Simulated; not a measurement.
## Two states of CoP

```yaml
crystal:
  lattice:
    - [4.90603, 2.45301, 2.45301]
    - [2.45301, 4.90603, 2.45301]
    - [2.45301, 2.45301, 4.90603]
  atoms:
    - { symbol: Co, position: [0.00000, 0.00000, 0.00000] }
    - { symbol: Co, position: [0.50000, 0.50000, 0.50000] }
    - { symbol: P, position: [0.25000, 0.25000, 0.25000] }
    - { symbol: P, position: [0.75000, 0.75000, 0.75000] }
```

Single point with PBEsol, with U_eff = 6.86 eV on Co d (all-electron-ortho-atomic projectors). Cutoff 420 eV, PAW datasets, 6×6×6 Γ-centred k mesh, fermi-dirac filling (width 0.0252 eV).

State A: Co1 up, Co2 down (collinear spin). State B: Co1 up, Co2 up (collinear spin).

Question: Which state is lower, and how do they differ?

Answer: State B is lower by 28.4 meV an atom at zero smearing.

```tsv
state	free energy (meV/atom)	largest moment in a small sphere (μB)	net moment (μB/cell)	gap on mesh (eV)	pressure (GPa)	largest force (eV/Å)
A	28.2	2.00	0.00	metal	1.4	0.45
B	0.0	1.96	3.67	metal	-1.2	0.46
```

Origin: a known structure type with other elements, at an estimated volume, so it need not be a known compound. Caveats: the state breaks the symmetry of the cell; the k mesh is coarse if the cell is a metal.

Of two timed runs behind this (inputs of 4 atoms), the shorter took 2.9 min of wall time and the longer 3 min, on one thread (processor not recorded). The program was a development build.
